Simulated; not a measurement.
MgS:
```xyz
2
Lattice="0.0000 2.6026 2.6026 2.6026 0.0000 2.6026 2.6026 2.6026 0.0000" Properties=species:S:1:pos:R:3 pbc="T T T"
Mg     0.0000     0.0000     0.0000
S      2.6026     2.6026     2.6026
```

Relaxed with r²SCAN.

Problem. Decompose the optical modes at the zone centre into irreducible representations, and say which are infrared and Raman allowed.

Solution. Point group m-3m: Γ_opt = T1u. Infrared: T1u. Raman: none.

Problem. Assign frequencies (DFPT, r²SCAN in a plane-wave PAW code; without the LO–TO term).

Solution. T1u 237 cm⁻¹.

Space group Fm-3m (rock salt). The cell was relaxed with r²SCAN under the symmetry of its start; phonons on a q-mesh show no instability.

Potentials: the earlier of the program's two PAW sets.
